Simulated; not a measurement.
According to r²SCAN in a plane-wave PAW code, SiBW in the orthorhombic phase (Cmcm; Si on 4c, B on 4c, W on 4c) relaxes to a = 3.142 Å, b = 13.366 Å, c = 3.133 Å. Its formation energy from the elements is -0.094 eV/atom, with no fitted shifts.

Electronic character: metallic (no gap).

An equation-of-state fit gives a bulk modulus of 276 GPa. Bader charges are Si +0.08, B -0.69, W +0.61 e.

The start of the workflow was typed in or built on a structure type; neither database checked (COD, Materials Project) lists it. Whether it is the stable phase at ambient conditions was not checked. Symmetry was held in the r²SCAN relaxation; whether a distortion lowers the energy is not shown. No spin polarisation was allowed. The references are the lowest solids computed at this level, not always the standard phases. Scalar-relativistic: spin–orbit coupling is off unless named, which matters more the heavier the elements.

Potentials: the earlier of the program's two PAW sets. The files were generated under PBE; for other functionals the program regenerates the frozen cores, and for LDA and PBEsol the local potential too.
